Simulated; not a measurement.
Input:

LuIn₃ (Cu3Au type)

```cif
data_In3Lu
_chemical_formula_sum 'Lu1 In3'
_space_group_name_H-M_alt 'Pm-3m'
_space_group_IT_number 221
_space_group_name_Hall '-P 4 2 3'
_cell_length_a 4.52035
_cell_length_b 4.52035
_cell_length_c 4.52035
_cell_angle_alpha 90.000
_cell_angle_beta 90.000
_cell_angle_gamma 90.000
loop_
_atom_site_label
_atom_site_type_symbol
_atom_site_symmetry_multiplicity
_atom_site_Wyckoff_symbol
_atom_site_fract_x
_atom_site_fract_y
_atom_site_fract_z
_atom_site_occupancy
Lu1 Lu 1 a 0.00000 0.00000 0.00000 1
In1 In 3 c 0.00000 0.50000 0.50000 1
```

This relaxed cell (volume V₀) is scaled evenly in all directions, its shape held. Symmetry pins the atoms to their sites.

These are PBEsol (plane waves to 420 eV, PAW, scalar-relativistic) values and carry that method's errors. k mesh 10×10×10 (Γ-centred), Fermi-Dirac smearing 0.05 eV. Energies are smeared free energies. Stress and pressure are positive under compression. LuIn3 is run without spin polarisation. LuIn3 was relaxed with its symmetry unable to fall. ΔE is measured from the relaxed starting cell.

The scan covers V/V₀ from 0.840 to 1.160 in 9 points.

Q: What is the fitted pressure derivative B₀′?

A: 4.6.

Q: What bulk modulus B₀ follows from a third-order Birch-Murnaghan fit?

A: 64.0 GPa.

(Under strain, the slope of the energy per volume gives the stress and its curvature an elastic modulus.)
